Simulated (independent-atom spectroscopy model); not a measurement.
Simulated ion backscattering from a thin film (Rutherford cross sections with L'Ecuyer screening, mean atomic weights, no energy loss or resonances); ideal resolution, and atoms about as light as the ion give no peak. Conditions: 2 MeV ⁴He ions, scattering angle 120°.

Question: Which composition gives this spectrum?

```tsv
energy (keV)	relative intensity
1820	78.6
1870	100.0
```

In this model the signal per atom, relative to the largest, is 0.524 for the peak at 1820, 1.00 for the peak at 1870.

A. Hf₃Te₂
B. Hf₅Te₄
C. Hf₂Te
D. Hf₂Te₃

Answer: D. Assignments: 1820 Te, 1870 Hf. Intensity over signal per atom gives Te 78.6/0.524 ≈ 150, Hf 100.0/1.00 ≈ 100, in the ratio 3 : 2.
